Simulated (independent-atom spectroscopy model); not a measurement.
Calculated: angle-resolved photoelectron peak ratio of a uniform film on a substrate, with effective attenuation lengths from TPP-2M inelastic mean free paths (nominal band gaps) corrected for elastic scattering by the single-scattering albedo, Dirac-Hartree-Slater cross sections, magic-angle geometry in the dipole approximation. Angles are from the surface normal. Film In₂O₃ (6.57 g/cm³) on GaN (6.15 g/cm³), photon energy 9251.7 eV, peaks In 2p3/2 (film) and Ga 2s (substrate).

Attenuation lengths: 6.75 nm for the film peak in the film, 9.34 nm for the substrate peak in the film and 9.61 nm in the substrate.

Task: The model is R = R∞·[1 − exp(−d/(L_f cos θ))]/exp(−d/(L_s cos θ)), with L_f and L_s the lengths of the film and substrate peaks in the film, and R∞ = 2.284 the ratio of the two bulk signals. How thick is the film?

```
emission angle (°)  film/substrate ratio
                 0                  23.2
                10                  24.1
                20                  27.2
                30                  33.9
                40                  48.8
                45                  63.3
                50                  88.7
                55                   138
```

Result: d = 22 nm. At normal emission 1 − exp(−d/L_f) = 0.962 and exp(−d/L_s) = 0.0948, which gives R ≈ 23.2.
